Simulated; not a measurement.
input.yaml

```yaml
crystal:
  lattice:
    - [14.8345176822, 0.0, 0.0]
    - [0.0, 14.6388510282, 0.0]
    - [0.0, 0.0, 15.0]
  atoms:
    - { symbol: C, position: [0.4845624912, 0.5698826579, 0.4790423949] }
    - { symbol: C, position: [0.5642844704, 0.5231373401, 0.513407369] }
    - { symbol: C, position: [0.5547074621, 0.4254564851, 0.4807752962] }
    - { symbol: O, position: [0.4615299209, 0.4106254149, 0.4610734547] }
    - { symbol: C, position: [0.4154912462, 0.4932913798, 0.4705376848] }
    - { symbol: H, position: [0.4585108557, 0.6242874533, 0.5249842602] }
    - { symbol: H, position: [0.4985937853, 0.6007947355, 0.4121962636] }
    - { symbol: H, position: [0.6292430858, 0.5549079456, 0.4908926764] }
    - { symbol: H, position: [0.5644012962, 0.5223527802, 0.5890328054] }
    - { symbol: H, position: [0.5776578683, 0.3757125467, 0.5308830477] }
    - { symbol: H, position: [0.5922293201, 0.4166791818, 0.4175302802] }
    - { symbol: H, position: [0.3707569142, 0.490711904, 0.5294506107] }
    - { symbol: H, position: [0.3722714384, 0.5045798473, 0.4109671946] }
  symmetry: { detect: false }
basis:
  ecutwfc: 420
kpoints:
  mp_grid: { grid: [1, 1, 1] }
hamiltonian:
  xc: pbe
scf:
  occupations: { method: gaussian, width: 0.005 }
output:
  forces: true
  eigenvalues: true
relax:
  adjacent_minimum: "off"
  f_tol: 0.01
  max_steps: 120
```

Run as
```bash
dft run input.yaml --threads 4 --pin off --max-ram 11264MiB --backend cpu --events-out ev --progress --plain --runs-dir out
```

Computed with DFT PBE, scalar-relativistic, plane waves, PAW.

Part of what the program printed, abridged:

```
Pseudopotentials: kind: paw
Pseudopotential: C, paw, valence charge 4, recommended cutoff 420 eV (normal)
Pseudopotential: O, paw, valence charge 6, recommended cutoff 420 eV (normal)
Pseudopotential: H, paw, valence charge 1, recommended cutoff 420 eV (normal)
Functional definition: PBE
Crystal: 13 atoms, lattice volume = 3257.404 Å³
Basis set: ecut = 420 eV, 63551 PW (Γ), exchange–correlation on 200×200×216 points (8 copies of the dense FFT grid, shifted against one another)
Bands: 28, of which v1, the nominal top of the filled ones, is band 15 counted from 1 (14 counted from 0)
Symmetry: 1 space group operations
k-points: 1
Initial density: superposition of atomic densities (neutral atoms: chi_scale 0, normalization atom), corrected by the library's trained network
Initial wavefunctions: pseudopotential atomic-orbital guess
Functional: x = pbe(κ = 0.804, μ = 0.21951497), c = pbe(β = 0.06672455)
SCF iter   1: F=—  HF=-1698.608521 eV  |F-HF|=—  |Δ(HF+E_count)|=         —  Δρ=1.86e-3  dr2=2.19e-1  ethr=1.77e-3  ⟨swp⟩=10.0  Hψ=223  notcnv=0  defer=2
SCF iter   2: F=—  HF=-1698.557986 eV  |F-HF|=—  |Δ(HF+E_count)|=   5.05e-2  Δρ=1.53e-3  dr2=5.58e-2  ethr=7.30e-4  ⟨swp⟩=3.0  Hψ=59  notcnv=0  defer=6
SCF iter   3: F=—  HF=-1698.550026 eV  |F-HF|=—  |Δ(HF+E_count)|=   7.96e-3  Δρ=4.42e-4  dr2=7.80e-3  ethr=1.86e-4  ⟨swp⟩=3.0  Hψ=45  notcnv=0  defer=6
SCF iter   4: F=—  HF=-1698.552673 eV  |F-HF|=—  |Δ(HF+E_count)|=   2.65e-3  Δρ=1.84e-4  dr2=1.33e-3  ethr=2.60e-5  ⟨swp⟩=4.0  Hψ=66  notcnv=0  defer=6
SCF iter   5: F=—  HF=-1698.553369 eV  |F-HF|=—  |Δ(HF+E_count)|=   6.96e-4  Δρ=3.89e-5  dr2=3.83e-5  ethr=4.42e-6  ⟨swp⟩=5.0  Hψ=67  notcnv=0  defer=6
SCF iter   6: F=—  HF=-1698.553546 eV  |F-HF|=—  |Δ(HF+E_count)|=   1.77e-4  Δρ=9.37e-6  dr2=2.14e-6  ethr=8.33e-9  ⟨swp⟩=20.0  Hψ=299  notcnv=0
SCF iter   7: F=-1698.553558 eV  HF=-1698.553558 eV  |F-HF|=3.21e-7  |Δ(HF+E_count)|=   1.20e-5  Δρ=1.70e-6  dr2=5.86e-8  ethr=7.13e-9  ⟨swp⟩=13.0  Hψ=199  notcnv=0
SCF iter   8: F=-1698.553558 eV  HF=-1698.553558 eV  |F-HF|=1.26e-8  |Δ(HF+E_count)|=   3.20e-7  Δρ=4.72e-7  dr2=4.83e-9  ethr=1.95e-10  ⟨swp⟩=10.0  Hψ=167  notcnv=0
SCF iter   9: F=-1698.553558 eV  HF=-1698.553558 eV  |F-HF|=2.21e-9  |Δ(HF+E_count)|=   1.20e-8  Δρ=1.49e-7  dr2=5.40e-10  ethr=1.61e-11  ⟨swp⟩=5.0  Hψ=112  notcnv=0
SCF 1 converged in 9 iterations: F = -1698.553558 eV  dr2 = 5.40e-10
relax step   1: F+E_penalty+E_count = -1698.55355806 eV  Δ(F+E_penalty+E_count) = +0.000e0 eV  max|allowed force component| = 2.173e0 eV/Å  Δτ_max = 0.0000 Å  (9 SCF iters, dr2 threshold 2.50e-6 eV, accepted)
Initial density: handed on by an earlier stage of this run
Initial wavefunctions: those handed on with the density
SCF iter   1: F=—  HF=-1698.734412 eV  |F-HF|=—  |Δ(HF+E_count)|=         —  Δρ=2.31e-3  dr2=8.26e-2  ethr=2.70e-4  ⟨swp⟩=3.0  Hψ=113  notcnv=0  defer=6
SCF iter   2: F=—  HF=-1698.719239 eV  |F-HF|=—  |Δ(HF+E_count)|=   1.52e-2  Δρ=1.00e-3  dr2=1.33e-2  ethr=2.70e-4  ⟨swp⟩=2.0  Hψ=35  notcnv=0  defer=6
SCF iter   3: F=—  HF=-1698.719578 eV  |F-HF|=—  |Δ(HF+E_count)|=   3.39e-4  Δρ=3.71e-4  dr2=3.28e-3  ethr=4.45e-5  ⟨swp⟩=3.0  Hψ=53  notcnv=0  defer=6
SCF iter   4: F=—  HF=-1698.719029 eV  |F-HF|=—  |Δ(HF+E_count)|=   5.49e-4  Δρ=8.86e-5  dr2=1.31e-4  ethr=1.09e-5  ⟨swp⟩=5.0  Hψ=53  notcnv=0  defer=6
SCF iter   5: F=-1698.719029 eV  HF=-1698.719063 eV  |F-HF|=3.38e-5  |Δ(HF+E_count)|=   3.40e-5  Δρ=4.22e-5  dr2=4.70e-5  ethr=3.33e-7  ⟨swp⟩=16.0  Hψ=239  notcnv=0
SCF 2 converged in 5 iterations: F = -1698.719029 eV  dr2 = 4.70e-5
relax step   2: F+E_penalty+E_count = -1698.71902940 eV  Δ(F+E_penalty+E_count) = -1.655e-1 eV  max|allowed force component| = 9.795e-1 eV/Å  Δτ_max = 0.0876 Å  (5 SCF iters, dr2 threshold 1.00e-4 eV, accepted)
SCF iter   1: F=—  HF=-1698.739339 eV  |F-HF|=—  |Δ(HF+E_count)|=         —  Δρ=1.77e-3  dr2=4.38e-2  ethr=1.27e-3  ⟨swp⟩=3.0  Hψ=70  notcnv=0  defer=6
SCF iter   2: F=—  HF=-1698.731929 eV  |F-HF|=—  |Δ(HF+E_count)|=   7.41e-3  Δρ=8.05e-4  dr2=1.07e-2  ethr=1.46e-4  ⟨swp⟩=3.0  Hψ=59  notcnv=0  defer=6
SCF iter   3: F=—  HF=-1698.730858 eV  |F-HF|=—  |Δ(HF+E_count)|=   1.07e-3  Δρ=4.51e-4  dr2=3.14e-3  ethr=3.57e-5  ⟨swp⟩=2.0  Hψ=44  notcnv=0  defer=6
SCF iter   4: F=—  HF=-1698.730423 eV  |F-HF|=—  |Δ(HF+E_count)|=   4.36e-4  Δρ=6.90e-5  dr2=7.96e-5  ethr=1.05e-5  ⟨swp⟩=4.0  Hψ=58  notcnv=0  defer=6
SCF iter   5: F=-1698.730430 eV  HF=-1698.730426 eV  |F-HF|=3.61e-6  |Δ(HF+E_count)|=   3.24e-6  Δρ=2.50e-5  dr2=8.20e-6  ethr=2.00e-7  ⟨swp⟩=16.0  Hψ=211  notcnv=0
SCF 3 converged in 5 iterations: F = -1698.730430 eV  dr2 = 8.20e-6
relax step   3: F+E_penalty+E_count = -1698.73042952 eV  Δ(F+E_penalty+E_count) = -1.140e-2 eV  max|allowed force component| = 5.536e-1 eV/Å  Δτ_max = 0.0452 Å  (5 SCF iters, dr2 threshold 6.00e-5 eV, accepted)
SCF iter   1: F=—  HF=-1698.767540 eV  |F-HF|=—  |Δ(HF+E_count)|=         —  Δρ=2.76e-3  dr2=9.88e-2  ethr=3.21e-4  ⟨swp⟩=3.0  Hψ=115  notcnv=0  defer=6
SCF iter   2: F=—  HF=-1698.754416 eV  |F-HF|=—  |Δ(HF+E_count)|=   1.31e-2  Δρ=1.29e-3  dr2=2.22e-2  ethr=3.21e-4  ⟨swp⟩=2.0  Hψ=40  notcnv=0  defer=6
SCF iter   3: F=—  HF=-1698.753659 eV  |F-HF|=—  |Δ(HF+E_count)|=   7.57e-4  Δρ=6.43e-4  dr2=7.08e-3  ethr=7.40e-5  ⟨swp⟩=3.0  Hψ=61  notcnv=0  defer=6
SCF iter   4: F=—  HF=-1698.752586 eV  |F-HF|=—  |Δ(HF+E_count)|=   1.07e-3  Δρ=9.06e-5  dr2=1.35e-4  ethr=2.36e-5  ⟨swp⟩=4.0  Hψ=55  notcnv=0  defer=6
SCF iter   5: F=-1698.752598 eV  HF=-1698.752603 eV  |F-HF|=5.65e-6  |Δ(HF+E_count)|=   1.72e-5  Δρ=2.78e-5  dr2=2.00e-5  ethr=2.07e-7  ⟨swp⟩=16.0  Hψ=237  notcnv=0
SCF 4 converged in 5 iterations: F = -1698.752598 eV  dr2 = 2.00e-5
relax step   4: F+E_penalty+E_count = -1698.75259778 eV  Δ(F+E_penalty+E_count) = -2.217e-2 eV  max|allowed force component| = 2.729e-1 eV/Å  Δτ_max = 0.0837 Å  (5 SCF iters, dr2 threshold 6.22e-5 eV, accepted)
SCF iter   1: F=—  HF=-1698.756163 eV  |F-HF|=—  |Δ(HF+E_count)|=         —  Δρ=9.59e-4  dr2=1.22e-2  ethr=6.29e-4  ⟨swp⟩=3.0  Hψ=72  notcnv=0  defer=6
SCF iter   2: F=—  HF=-1698.754825 eV  |F-HF|=—  |Δ(HF+E_count)|=   1.34e-3  Δρ=4.44e-4  dr2=2.31e-3  ethr=4.08e-5  ⟨swp⟩=2.0  Hψ=55  notcnv=0  defer=6
SCF iter   3: F=—  HF=-1698.755383 eV  |F-HF|=—  |Δ(HF+E_count)|=   5.58e-4  Δρ=2.31e-4  dr2=1.32e-3  ethr=7.69e-6  ⟨swp⟩=5.0  Hψ=57  notcnv=0  defer=6
SCF iter   4: F=—  HF=-1698.755088 eV  |F-HF|=—  |Δ(HF+E_count)|=   2.95e-4  Δρ=4.27e-5  dr2=2.42e-5  ethr=4.39e-6  ⟨swp⟩=2.0  Hψ=50  notcnv=0  defer=6
SCF iter   5: F=-1698.755101 eV  HF=-1698.755102 eV  |F-HF|=1.69e-7  |Δ(HF+E_count)|=   1.31e-5  Δρ=7.57e-6  dr2=1.62e-6  ethr=6.04e-8  ⟨swp⟩=16.0  Hψ=211  notcnv=0
SCF 5 converged in 5 iterations: F = -1698.755101 eV  dr2 = 1.62e-6
relax step   5: F+E_penalty+E_count = -1698.75510137 eV  Δ(F+E_penalty+E_count) = -2.504e-3 eV  max|allowed force component| = 1.729e-1 eV/Å  Δτ_max = 0.0362 Å  (5 SCF iters, dr2 threshold 1.81e-5 eV, accepted)
SCF iter   1: F=—  HF=-1698.761370 eV  |F-HF|=—  |Δ(HF+E_count)|=         —  Δρ=4.96e-4  dr2=3.30e-3  ethr=1.20e-4  ⟨swp⟩=4.0  Hψ=73  notcnv=0  defer=6
SCF iter   2: F=—  HF=-1698.760941 eV  |F-HF|=—  |Δ(HF+E_count)|=   4.29e-4  Δρ=2.27e-4  dr2=5.98e-4  ethr=1.10e-5  ⟨swp⟩=3.0  Hψ=53  notcnv=0  defer=6
SCF iter   3: F=—  HF=-1698.761080 eV  |F-HF|=—  |Δ(HF+E_count)|=   1.39e-4  Δρ=8.66e-5  dr2=2.07e-4  ethr=1.99e-6  ⟨swp⟩=5.0  Hψ=58  notcnv=0  defer=6
SCF iter   4: F=—  HF=-1698.761032 eV  |F-HF|=—  |Δ(HF+E_count)|=   4.78e-5  Δρ=2.00e-5  dr2=7.33e-6  ethr=2.42e-8  ⟨swp⟩=15.0  Hψ=223  notcnv=0
SCF iter   5: F=-1698.761034 eV  HF=-1698.761035 eV  |F-HF|=6.95e-7  |Δ(HF+E_count)|=   2.98e-6  Δρ=7.26e-6  dr2=1.56e-6  ethr=2.42e-8  ⟨swp⟩=13.0  Hψ=174  notcnv=0
SCF 6 converged in 5 iterations: F = -1698.761034 eV  dr2 = 1.56e-6
relax step   6: F+E_penalty+E_count = -1698.76103446 eV  Δ(F+E_penalty+E_count) = -5.933e-3 eV  max|allowed force component| = 1.588e-2 eV/Å  Δτ_max = 0.0216 Å  (5 SCF iters, dr2 threshold 7.27e-6 eV, accepted)
SCF iter   1: F=—  HF=-1698.761050 eV  |F-HF|=—  |Δ(HF+E_count)|=         —  Δρ=7.26e-6  dr2=1.56e-6  ethr=5.22e-9  ⟨swp⟩=1.0  Hψ=80  notcnv=0
SCF iter   2: F=—  HF=-1698.761035 eV  |F-HF|=—  |Δ(HF+E_count)|=   1.52e-5  Δρ=3.65e-6  dr2=3.34e-7  ethr=5.21e-9  ⟨swp⟩=3.0  Hψ=38  notcnv=0
SCF iter   3: F=-1698.761035 eV  HF=-1698.761035 eV  |F-HF|=1.22e-7  |Δ(HF+E_count)|=  8.10e-10  Δρ=1.48e-6  dr2=2.80e-8  ethr=3.33e-10  ⟨swp⟩=10.0  Hψ=152  notcnv=0
SCF 7 converged in 3 iterations: F = -1698.761035 eV  dr2 = 2.80e-8
relax step   7: F+E_penalty+E_count = -1698.76103526 eV  Δ(F+E_penalty+E_count) = -7.991e-7 eV  max|allowed force component| = 1.580e-2 eV/Å  Δτ_max = 0.0000 Å  (3 SCF iters, accepted)
SCF iter   1: F=—  HF=-1698.761146 eV  |F-HF|=—  |Δ(HF+E_count)|=         —  Δρ=1.38e-4  dr2=2.20e-4  ethr=5.08e-6  ⟨swp⟩=4.0  Hψ=77  notcnv=0  defer=6
SCF iter   2: F=—  HF=-1698.761130 eV  |F-HF|=—  |Δ(HF+E_count)|=   1.57e-5  Δρ=6.50e-5  dr2=4.34e-5  ethr=7.33e-7  ⟨swp⟩=4.0  Hψ=53  notcnv=0  defer=6
SCF iter   3: F=—  HF=-1698.761073 eV  |F-HF|=—  |Δ(HF+E_count)|=   5.71e-5  Δρ=1.14e-5  dr2=4.21e-6  ethr=1.45e-7  ⟨swp⟩=4.0  Hψ=42  notcnv=0  defer=6
SCF iter   4: F=—  HF=-1698.761073 eV  |F-HF|=—  |Δ(HF+E_count)|=   7.99e-7  Δρ=3.86e-6  dr2=3.52e-7  ethr=1.40e-8  ⟨swp⟩=2.0  Hψ=37  notcnv=0  defer=6
SCF iter   5: F=-1698.761073 eV  HF=-1698.761073 eV  |F-HF|=5.59e-9  |Δ(HF+E_count)|=   1.07e-7  Δρ=1.37e-6  dr2=4.67e-8  ethr=3.33e-10  ⟨swp⟩=13.0  Hψ=174  notcnv=0
SCF iter   6: F=-1698.761073 eV  HF=-1698.761073 eV  |F-HF|=4.29e-9  |Δ(HF+E_count)|=   2.39e-8  Δρ=3.69e-7  dr2=2.00e-9  ethr=1.56e-10  ⟨swp⟩=8.0  Hψ=140  notcnv=0
SCF iter   7: F=-1698.761073 eV  HF=-1698.761073 eV  |F-HF|=3.08e-10  |Δ(HF+E_count)|=   4.23e-9  Δρ=1.04e-7  dr2=2.08e-10  ethr=6.66e-12  ⟨swp⟩=3.0  Hψ=84  notcnv=0
SCF 8 converged in 7 iterations: F = -1698.761073 eV  dr2 = 2.08e-10
relax step   8: F+E_penalty+E_count = -1698.76107264 eV  Δ(F+E_penalty+E_count) = -3.738e-5 eV  max|allowed force component| = 4.522e-3 eV/Å  Δτ_max = 0.0041 Å  (7 SCF iters, accepted)
SCF converged after 7 iterations
Free energy (F): -1698.761073 eV
Harris-Foulkes:  -1698.761073 eV  (|F-HF|=3.08e-10)
Internal energy: -1698.761073 eV  (E = F + TS)
E sigma→0 (E₀):  -1698.761073 eV
Fermi energy:    -2.886345 eV
--- Per-component energies (eV) ---
  E_band       = -364.131992
  E_kinetic    = 650.900065
  E_local      = -5906.517716  (includes V_loc(G=0)·N_el)
  E_nonlocal   = 169.313474
  E_hartree    = 2607.718236
  E_xc         = -337.961804
  E_vxc        = -424.803074  (∫ρ·V_xc dr)
  E_paw        = -559.894811  (= ΣΔE_a)
  E_vpaw       = -68.452261  (= ΣTr[D̂ρ^β])
  E_aug_tail   = -0.008713  (compensation charges beyond the density's cutoff)
  E_ewald      = 1677.690196
  E_smearing   =  0.000000  (= −TS)
--- Forces (eV/Å), atoms counted from 1 ---
  atom   1  C      0.00452225     0.00112431    -0.00161862
  atom   2  C     -0.00108373     0.00256034     0.00259353
  atom   3  C      0.00058458    -0.00099261    -0.00232793
  atom   4  O     -0.00108206    -0.00085569    -0.00032207
  atom   5  C     -0.00234496    -0.00164969     0.00136068
  atom   6  H      0.00030944    -0.00075737     0.00022991
  atom   7  H      0.00003297     0.00023407     0.00087108
  atom   8  H     -0.00053149     0.00039191    -0.00037453
  atom   9  H      0.00048473     0.00051996    -0.00018716
  atom  10  H     -0.00055409     0.00042399    -0.00037312
  atom  11  H     -0.00035514    -0.00025621     0.00058853
  atom  12  H     -0.00050631    -0.00002155    -0.00071846
  atom  13  H      0.00052173    -0.00071668     0.00026607
--- Band table (eV) ---
  k-point 0: bands = ["-25.3812", "-19.2425", "-17.9600", "-14.4244", "-14.2356", "-12.0675", "-11.8082", "-10.2429", "-10.1412", "-9.4937", "-8.4162", "-8.2686", "-7.7817", "-7.2871", "-5.3151", "-0.4576", "0.1132", "0.1970", "0.3273", "0.4209", "0.5824", "0.6552", "0.8836", "0.9601", "1.0410", "1.1036", "1.1347", "1.1524"]
--- Relaxed structure (8 steps of the walk, 8 accepted, 0 SCFs on fresh bases) ---
  F+E_penalty+E_count = -1698.76107264 eV   max|allowed force component| = 4.522e-3 eV/Å
  atoms:
    - { symbol: C, position: [0.48412217, 0.57116162, 0.47529221] }
    - { symbol: C, position: [0.56430565, 0.52197094, 0.51846176] }
    - { symbol: C, position: [0.55660063, 0.42648386, 0.47784547] }
    - { symbol: O, position: [0.46222543, 0.41101944, 0.46150163] }
    - { symbol: C, position: [0.41352316, 0.49519557, 0.47275558] }
    - { symbol: H, position: [0.46145855, 0.63129942, 0.51275979] }
    - { symbol: H, position: [0.50138195, 0.59316339, 0.40730152] }
    - { symbol: H, position: [0.62943233, 0.55445155, 0.50442330] }
    - { symbol: H, position: [0.55565062, 0.51897236, 0.59121417] }
    - { symbol: H, position: [0.58161152, 0.37217939, 0.52209471] }
    - { symbol: H, position: [0.59360176, 0.42202501, 0.41406068] }
    - { symbol: H, position: [0.37488698, 0.49250256, 0.53571784] }
    - { symbol: H, position: [0.36543936, 0.50199449, 0.41734461] }
```

The relaxation met its thresholds.

The run took 38 s on 4 threads of Arm Neoverse V1, with other jobs on the host, peak memory 1.4 GiB.